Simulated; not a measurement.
Input:

Input:
```yaml
crystal:
  lattice:
    - [0.0, 4.1239275681, 4.2873675502]
    - [2.4037825997, 0.0, 4.2873675502]
    - [2.4037825997, 4.1239275681, 0.0]
  atoms:
    - { symbol: Si, position: [0.6630557835, 0.3369442165, 0.6630557835] }
    - { symbol: Si, position: [0.3369442165, 0.6630557835, 0.3369442165] }
    - { symbol: Si, position: [0.5869442165, 0.9130557835, 0.5869442165] }
    - { symbol: Si, position: [0.9130557835, 0.5869442165, 0.9130557835] }
    - { symbol: Ti, position: [0.0, 0.0, 0.0] }
    - { symbol: Ti, position: [0.25, 0.25, 0.25] }
kpoints:
  mp_grid: { grid: [11, 11, 11] }
basis: { xc_grid: 2 }
hamiltonian:
  xc: pbe
  pseudopotentials: { kind: paw }
scf:
  occupations: { method: gaussian, width: 0.05 }
relax:
  f_tol: 0.01
  max_steps: 60
  cell: { stress_tol: 0.015 }
output: { eigenvalues: true }
```

Output (shortened):

```
Pseudopotential: Si, paw, valence charge 4
Pseudopotential: Ti, paw, valence charge 12
Functional definition: PBE
Crystal: 6 atoms, lattice volume = 85.002 Å³
Basis set: ecut = 420 eV, 1627 PW (Γ), exchange–correlation on 80×72×64 points (8 copies of the dense FFT grid, shifted against one another)
Bands: 26, of which v1, the nominal top of the filled ones, is band 20 counted from 1 (19 counted from 0)
Symmetry: 8 space group operations
Space group: Fddd (ITA 70), of the structure as read, at distance tolerance 4.4e-5 Å
k-points: 216 of 1331
SCF 1 converged in 6 iterations: F = -7545.922472 eV  dr2 = 7.66e-9
relax step   1: F+E_penalty+E_count = -7545.92247235 eV  Δ(F+E_penalty+E_count) = +0.000e0 eV  max|allowed force component| = 1.962e-2 eV/Å  Δτ_max = 0.0000 Å  P = +0.005 GPa  Ω = 85.002 Å³  (6 SCF iters, dr2 threshold 1.00e-7 eV, accepted)
Crystal: 6 atoms, lattice volume = 85.089 Å³
SCF 2 converged in 6 iterations: F = -7545.922789 eV  dr2 = 1.84e-10
relax step   2: F+E_penalty+E_count = -7545.92278877 eV  Δ(F+E_penalty+E_count) = -3.164e-4 eV  max|allowed force component| = 8.337e-3 eV/Å  Δτ_max = 0.0020 Å  P = -0.059 GPa  Ω = 85.089 Å³  energy of the carried Pulay correction = -1.584e-5 eV  (6 SCF …
Crystal: 6 atoms, lattice volume = 85.051 Å³
SCF 3 converged in 6 iterations: F = -7545.922998 eV  dr2 = 3.09e-11
relax step   3: F+E_penalty+E_count = -7545.92299763 eV  Δ(F+E_penalty+E_count) = -2.089e-4 eV  max|allowed force component| = 8.479e-3 eV/Å  Δτ_max = 0.0001 Å  P = -0.021 GPa  Ω = 85.051 Å³  energy of the carried Pulay correction = -8.986e-6 eV  (6 SCF …
Crystal: 6 atoms, lattice volume = 85.054 Å³
SCF 4 converged in 6 iterations: F = -7545.923022 eV  dr2 = 6.60e-12
relax step   4: F+E_penalty+E_count = -7545.92302182 eV  Δ(F+E_penalty+E_count) = -2.419e-5 eV  max|allowed force component| = 5.931e-4 eV/Å  Δτ_max = 0.0016 Å  P = -0.025 GPa  Ω = 85.054 Å³  energy of the carried Pulay correction = -9.435e-6 eV  (6 SCF …
Crystal: 6 atoms, lattice volume = 85.046 Å³
SCF 5 converged in 6 iterations: F = -7545.923024 eV  dr2 = 6.86e-13
relax step   5: F+E_penalty+E_count = -7545.92302434 eV  Δ(F+E_penalty+E_count) = -2.525e-6 eV  max|allowed force component| = 1.138e-5 eV/Å  Δτ_max = 0.0001 Å  P = -0.012 GPa  Ω = 85.046 Å³  energy of the carried Pulay correction = -8.068e-6 eV  (6 SCF …
Crystal: 6 atoms, lattice volume = 85.038 Å³
SCF 6 converged in 8 iterations: F = -7545.923026 eV  dr2 = 2.43e-17
relax step   6: F+E_penalty+E_count = -7545.92302601 eV  Δ(F+E_penalty+E_count) = -1.661e-6 eV  max|allowed force component| = 4.093e-5 eV/Å  Δτ_max = 0.0000 Å  P = +0.001 GPa  Ω = 85.038 Å³  energy of the carried Pulay correction = -6.682e-6 eV  (8 SCF iters, accepted)
Crystal: 6 atoms, lattice volume = 85.038 Å³
SCF 7 converged in 7 iterations: F = -7545.923035 eV  dr2 = 6.51e-16
relax step   7: F+E_penalty+E_count = -7545.92303483 eV  Δ(F+E_penalty+E_count) = -8.820e-6 eV  max|allowed force component| = 3.779e-5 eV/Å  Δτ_max = 0.0000 Å  P = +0.001 GPa  Ω = 85.038 Å³  stress off target by 4.09e-3 GPa  SCF on the basis re-selected at …
SCF converged after 7 iterations
Stability not checked: this state was not tested for a lower state beside it, because too few of the mixer's solves of this state at the end of the SCF gave a …
Free energy (F): -7545.923035 eV
Harris-Foulkes:  -7545.923035 eV  (|F-HF|=0.00e0)
Internal energy: -7545.920158 eV  (E = F + TS)
E sigma→0 (E₀):  -7545.921596 eV
Entropy (-TS):   -0.002877 eV (-0.479 meV/atom)
Fermi energy:    12.438078 eV
--- Per-component energies (eV) ---
  E_band       = -221.480309
  E_kinetic    = 717.918744
  E_local      = -2039.033672  (includes V_loc(G=0)·N_el)
  E_nonlocal   = 116.789497
  E_hartree    = 887.669293
  E_xc         = -422.898128
  E_vxc        = -440.728601  (∫ρ·V_xc dr)
  E_paw        = -4145.976120  (= ΣΔE_a)
  E_vpaw       = -351.765123  (= ΣTr[D̂ρ^β])
  E_aug_tail   = 0.000260  (compensation charges beyond the density's cutoff)
  E_ewald      = -2660.390032
  E_smearing   = -0.002877  (= −TS)
  E_closure    = 0.000000  (closes the sum)
  Σ components = -7545.923035   (vs F -7545.923035, Δ=0.00e0)
--- Forces (eV/Å), atoms counted from 1 ---
  atom   1  Si     0.00000000    -0.00003779     0.00000000
  atom   2  Si     0.00000000     0.00003779     0.00000000
  atom   3  Si     0.00000000     0.00003779     0.00000000
  atom   4  Si     0.00000000    -0.00003779     0.00000000
  atom   5  Ti     0.00000000     0.00000000     0.00000000
  atom   6  Ti     0.00000000     0.00000000     0.00000000
  max |Σ_I F_I| component: 1.39e-17 eV/Å
--- Stress (GPa, compression-positive) ---
        0.002013       0.000000       0.000000
        0.000000       0.004089       0.000000
        0.000000       0.000000      -0.003601
  P = ⅓ Tr σ = 0.0008 GPa (0.008 kbar)
--- Band table (eV; the first three rows and the last of 216) ---
  k-point 0: bands = ["-43.8416", "-43.8148", "-20.2193", "-20.2151", "-20.1341", "-20.1198", "-20.1077", "-20.0988", "-0.0718", "5.7553", "6.7002", "7.0952", "7.4607", "8.6978", "8.7152", "9.9328", "10.1888", "10.3827", "10.6683", "11.0997", "11.5290", …
  k-point 1: bands = ["-43.8412", "-43.8152", "-20.2192", "-20.2145", "-20.1364", "-20.1198", "-20.1072", "-20.0988", "0.0144", "5.6365", "6.2967", "7.0036", "7.7251", "8.6631", "8.8992", "9.9114", "10.0925", "10.3494", "11.0133", "11.1253", "11.5087", …
  k-point 2: bands = ["-43.8400", "-43.8164", "-20.2207", "-20.2111", "-20.1428", "-20.1197", "-20.1062", "-20.0984", "0.2689", "5.3482", "5.5742", "6.9180", "7.7951", "8.5839", "9.3435", "9.5717", "10.4562", "10.5445", "11.2578", "11.3240", "11.6440", …
  k-point 215: bands = ["-43.8283", "-43.8278", "-20.1934", "-20.1896", "-20.1633", "-20.1584", "-20.1010", "-20.0995", "1.8856", "1.8982", "6.4875", "7.1471", "7.7931", "8.6300", "9.4339", "9.6876", "10.8580", "10.9283", "11.4439", "11.4811", "13.2363", …
--- Relaxed structure (6 steps of the walk, 6 accepted, 1 SCFs on fresh bases) ---
  F+E_penalty+E_count = -7545.92303483 eV   max|allowed force component| = 3.779e-5 eV/Å   (the final SCF, on the basis selected at the relaxed cell)
  cell:  # Å, volume = 85.0384 Å³
    - [0.0, 4.132127076114945, 4.285812263568653]
    - [2.4009232448455364, 0.0, 4.285812263568653]
    - [2.4009232448455364, 4.132127076114945, 0.0]
  atoms:
    - { symbol: Si, position: [0.6626594127614754, 0.33734058723852456, 0.6626594127614753] }
    - { symbol: Si, position: [0.3373405872385244, 0.6626594127614756, 0.33734058723852445] }
    - { symbol: Si, position: [0.5873405872385244, 0.9126594127614753, 0.5873405872385243] }
    - { symbol: Si, position: [0.9126594127614753, 0.5873405872385244, 0.9126594127614754] }
    - { symbol: Ti, position: [0.0, 0.0, 0.0] }
    - { symbol: Ti, position: [0.24999999999999994, 0.25, 0.24999999999999992] }
```

Cost: about 3 core-minutes (a rough figure) on shared cores.

Symmetry was held in the PBE relaxation. The run is not spin-polarised.

Potentials: the later of the program's two PAW sets.

The program is a plane-wave DFT code.
